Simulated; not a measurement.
LaSF in space group P4/nmm (No. 129; La on 2c, S on 2c, F on 2a) is relaxed with the unnamed program at the PBE level (PAW). What lattice parameters of the conventional cell result?

a = 4.057 Å, c = 7.026 Å.

Give the free coordinates with the occupied sites.

In one choice of origin and axes:

```csv
atom,site,symmetry,x,y,z
La,2c,4mm,0.5000,0.0000,0.2316
S,2c,4mm,0.0000,0.5000,0.3504
F,2a,-4m2,0.0000,0.0000,0.0000
```

Is it a metal or does it have a gap at this level?

A gap of 1.49 eV, direct.

The first step of the workflow began from a Materials Project structure, measured or hypothetical; the Crystallography Open Database files this formula in space group No. 129, but the cells were not matched. Its standing as an ambient phase is unchecked. The cell was relaxed with PBE under the symmetry of its start; whether a distortion lowers the energy is not shown. Spin–orbit coupling is left out wherever it is not named.

Potentials: the later of the program's two PAW sets.
